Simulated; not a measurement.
A starting guess for TlBr:

```
CELL_PARAMETERS angstrom
      0.00000     3.29112     3.29112
      3.29112     0.00000     3.29112
      3.29112     3.29112     0.00000
ATOMIC_POSITIONS crystal
  Br 0.00000 0.00000 0.00000
  Tl 0.50000 0.50000 0.50000
```

What pressure does PBEsol in a plane-wave PAW code find here?

-0.2 GPa.

Cell and atoms are relaxed under the start's symmetry. What changes?

The volume shrinks by 1.0 % and the energy changes by 0 meV/atom; space group Fm-3m. Structure at the end of this first relaxation, on a coarse k-mesh:
```
CELL_PARAMETERS angstrom
      0.00000     3.27983     3.27983
      3.27983     0.00000     3.27983
      3.27983     3.27983     0.00000
ATOMIC_POSITIONS crystal
  Br 0.00000 0.00000 0.00000
  Tl 0.50000 0.50000 0.50000
```

A made-up cell: these elements were put on the sites of a structure type; the Crystallography Open Database copy checked does not list it. COD files the formula under space group No. 221, so this cell is another polymorph or a model. Whether it is the stable phase at ambient conditions was not checked. The cell was relaxed with PBEsol under the symmetry of its start; whether a distortion lowers the energy is not shown. Scalar-relativistic: spin–orbit coupling is off unless named, which matters more the heavier the elements.

Potentials: the later of the program's two PAW sets.
